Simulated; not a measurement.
This cell of hypothetical HfO$_{2}$ (CdI2 type) is off equilibrium:

```
HfO2
1.0
    6.50406     0.00000     0.00000
   -1.62602     2.81634     0.00000
    0.00000     0.00000     5.64833
Hf O
2 4
Direct
  0.99969   0.99969   0.99994
  0.50031   0.00031   0.00006
  0.16355   0.66355   0.17674
  0.66978   0.66978   0.16670
  0.33645   0.33645   0.82326
  0.83022   0.33022   0.83330
```

These are PBE (plane waves to 420 eV, PAW, scalar-relativistic) values and carry that method's errors. k mesh 6×12×6 (Γ-centred), Fermi-Dirac smearing 0.05 eV. Compression counts positive. HfO2 is run without spin polarisation. HfO2 was placed on the CdI2 prototype; in this space group it isn't among the measured cells at hand, so it is a hypothetical phase, unless it forms under other conditions; at ambient conditions bulk HfO2 is monoclinic (space group No. 14), and the cubic fluorite form (No. 225) belongs to high temperature. HfO2 was relaxed with its symmetry unable to fall. Spin-orbit coupling is left out, though Hf is heavy.

Task: What forces act on the atoms (eV/Å, Cartesian)?

Result: 
```csv
atom,Fx,Fy,Fz
Hf1,0.242,0.139,0.055
Hf2,-0.242,-0.139,-0.055
O3,0.198,0.114,-0.390
O4,-0.234,-0.135,0.415
O5,-0.198,-0.114,0.390
O6,0.234,0.135,-0.415
```

(A displaced cell: forces are minus the slopes of the energy, force constants its curvatures, and phonons follow from these.)
